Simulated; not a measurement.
The start is a generated cell, TiCo built in the AFLOW prototype AB_tP4_131_c_e (B17, as in PtS). Cell shape, volume and atoms are optimised at zero target pressure with PBEsol (plane waves to 420 eV, PAW, scalar-relativistic). The first steps use a coarse 9×9×8 k-mesh.

Input geometry:
```
CELL_PARAMETERS angstrom
      3.49724     0.00000     0.00000
      0.00000     3.49724     0.00000
      0.00000     0.00000     4.35408
ATOMIC_POSITIONS crystal
  Ti 0.00000 0.50000 0.00000
  Ti 0.50000 0.00000 0.50000
  Co 0.00000 0.00000 0.25000
  Co 0.00000 0.00000 0.75000
```
Spin-polarised start, with parallel moments on Co.

- Outcome = The space group stays P4₂/mmc (No. 131) (the run could not lower it); the end is AFLOW prototype AB_tP4_131_c_e (B17, as in PtS), with 4 atoms in the primitive cell
- Volume change = +37.1 %, from 13.31 to 18.25 Å³/atom
- Band gap at the end = no gap (metallic)
- Moments at the end = zero (the starting moments vanished)
- Optimiser moves = 15

Final structure:

Space group P4₂/mmc (No. 131); a = 3.9924 Å, b = 3.9924 Å, c = 4.5789 Å, α = 90.00°, β = 90.00°, γ = 90.00°

```
atom  site  symmetry       x       y       z
----  ----  --------  ------  ------  ------
Ti      2c      mmm.  0.0000  0.5000  0.0000
Co      2e      -4m2  0.0000  0.0000  0.2500
```

Final values are on a 12×12×10 k-mesh of the relaxed cell. The start holds a very short contact (Ti–Co 2.06 Å). No spin polarisation in the result: the starting moments vanished. A magnetic state may lie lower.

The run could not lose the symmetry of its start, so the end can be a saddle point.

All atoms sit on sites fixed by symmetry, so only the cell could relax.

The relaxed structure here is a generated cell of TiCo: the first start was made by placing the elements on the sites of a structure type, and the end was not matched to a known phase here, so it may be hypothetical. Known forms of TiCo include space group No. 221.
